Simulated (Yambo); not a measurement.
Yambo run on MoSe₂ (space group R3m, No. 160). The wavefunctions are PBE (stringent potentials; pw.x of Quantum ESPRESSO, ONCV potentials, no spin-orbit coupling) ones on a 4×4×4 mesh (31 occupied bands); a = b = c = 6.602 Å, α = β = γ = 28.80°.

Yambo input:

```
rim_cut
gw0
dyson
el_el_corr
HF_and_locXC
ppa
em1d
RandQpts= 1000000
RandGvec= 1 Ry
EXXRLvcs= 104 Ry
VXCRLvcs= 416 Ry
Chimod= "HARTREE"
% BndsRnXp
 20 | 231 |
%
NGsBlkXp= 12 Ry
% LongDrXp
 1.0 | 1.0 | 1.0 |
%
PPAPntXp= 27.2114 eV
% GbndRnge
 1 | 131 |
%
GTermKind= "BG"
DysSolver= "n"
ExtendOut
% QPkrange
 6 | 6 | 31 | 32 |
 13 | 13 | 31 | 31 |
%
```

k points by index: 6 = (0, 0.25, -0.25), 13 = Z.

The o-*.qp file then holds:

```
#    K-point    Band    Eo [eV]    E [eV]    E-Eo [eV]    Vxc [eV]    Vnlxc [eV]    Sc|Eo [eV]    Sc|E [eV]    dSc/dw|Eo [eV]    Re(Z)    Im(Z)
#
    6    31    -0.825965    -0.984194    -0.158228    -16.29803    -17.10919    0.607883    0.652928    -7.744206    0.778453    -0.001364
    6    32    1.028536    1.286125    0.257589    -16.32660    -12.32563    -3.670978    -3.743385    -7.646535    0.780635    -0.001366
    13    31    0.000000    -0.103513    -0.103513    -17.03334    -17.47596    0.309629    0.339115    -7.748380    0.778361    -0.001362
```
(The two width columns are left out.) Convergence of these settings isn't established.

Geometry relaxed with PBE+D3(BJ).

This is not the ordinary phase of the substance; no match was found in the copy of COD used, and its stability was not checked.
